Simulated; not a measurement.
RbHO:
```yaml
crystal:
  lattice:
    - [4.22326, 0.00000, 0.00000]
    - [0.00000, 4.23917, 0.00000]
    - [-1.58218, 0.00000, 6.16789]
  atoms:
    - { symbol: Rb, position: [0.17442, 0.25000, 0.29707] }
    - { symbol: Rb, position: [0.82558, 0.75000, 0.70293] }
    - { symbol: H, position: [0.44821, 0.25000, 0.90009] }
    - { symbol: H, position: [0.55179, 0.75000, 0.09991] }
    - { symbol: O, position: [0.32528, 0.25000, 0.74937] }
    - { symbol: O, position: [0.67472, 0.75000, 0.25063] }
```

Relaxed with PBE. Special points in fractions of this cell's reciprocal vectors: Γ (0.000, 0.000, 0.000); Z (0.000, 0.500, 0.000); D (0.000, 0.500, 0.500); B (0.000, 0.000, 0.500); A (-0.500, 0.000, 0.500); E (-0.500, 0.500, 0.500); C2 (-0.500, 0.500, 0.000); Y2 (-0.500, 0.000, 0.000).

Question: List the band energies nearest the valence-band maximum at these points for DFT-PBE with PAW potentials.

Answer: In eV from the valence-band maximum; about four levels below and three above (degenerate sets whole), none deeper than 8.9 eV; points with the same levels are listed once.

```tsv
k	below	above
Γ	-0.21 -0.19 -0.07 -0.05	2.97 5.57 7.14
Z	-0.75 -0.75 -0.41 -0.41	5.32 5.32 6.75 6.75
D	-0.74 -0.74 -0.42 -0.42	5.78 5.78 7.09 7.09
B	-0.26 -0.17 -0.16 0.00	4.25 5.31 5.74
A	-0.92 -0.62 -0.54 -0.33	5.33 5.88 6.78
E	-0.32 -0.32 -0.22 -0.22	6.12 6.12 6.33 6.33
C2	-0.27 -0.27 -0.20 -0.20	5.42 5.42 6.55 6.55
Y2	-0.73 -0.70 -0.53 -0.32	5.15 5.84 6.80
```

Space group P2_1/m. The first step of the workflow began from a Materials Project structure, measured or hypothetical; the Crystallography Open Database copy checked does not list it. Its standing as an ambient phase is unchecked. The PBE relaxation kept the symmetry of its start; whether a distortion lowers the energy is not shown. Spin–orbit coupling is left out wherever it is not named.

Potentials: the later of the program's two PAW sets.
